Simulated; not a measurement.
The relaxed structure here is a generated cell of InP: the first start was made by placing the elements on the sites of a structure type, and the end was not matched to a known phase here, so it may be hypothetical. Known forms of InP include space group No. 216.

One stationary structure of InP. Space group P4₂/mmc (No. 131). Calculation: r2SCAN (plane waves to 500 eV, PAW, scalar-relativistic).

```xyz
4
Lattice="3.8743 0.0000 0.0000 0.0000 3.8743 0.0000 0.0000 0.0000 6.9909" Properties=species:S:1:pos:R:3 pbc="T T T"
In     0.0000     1.9372     0.0000
In     1.9372     0.0000     3.4954
P      0.0000     0.0000     1.7477
P      0.0000     0.0000     5.2432
```

| Property | Value |
|---|---|
| Volume per atom | 26.23 Å³ |
| Band gap | zero (metallic) |
| Density of states at the Fermi level | about 0.57 states/eV/atom (0.05 eV Fermi–Dirac broadening, 12×12×7 k-mesh) |
| Shortest distances | In–P 2.61 Å; P–P 3.50 Å |
| k-mesh | 12×12×7 |

Band energies at high-symmetry points (eV from the Fermi level; labels of this space group; no spin-orbit coupling), from −5 eV up to 0.9 eV:

```json
[
 {"point": "Γ", "energies": "-1.96 -1.96 -1.14 -0.58 0.16 0.16"},
 {"point": "X", "energies": "-3.65 -1.49 -1.32 0.01 0.42"},
 {"point": "M", "energies": "-4.63 -3.15 -3.15 -0.83"},
 {"point": "Z", "energies": "-4.86 -4.86 -1.53 -1.53 -0.72 -0.72"},
 {"point": "R", "energies": "-4.55 -3.45 -3.32 -1.20 0.14 0.87"},
 {"point": "A", "energies": "-3.44 -3.44 -2.18 -2.18 -0.02 -0.02"}
]
```

No spin polarisation in the result.

The run could not lower the symmetry of its start; a shaken copy of this end point relaxes with r2SCAN to P6₃mc (No. 186), 0.59 eV/atom lower.
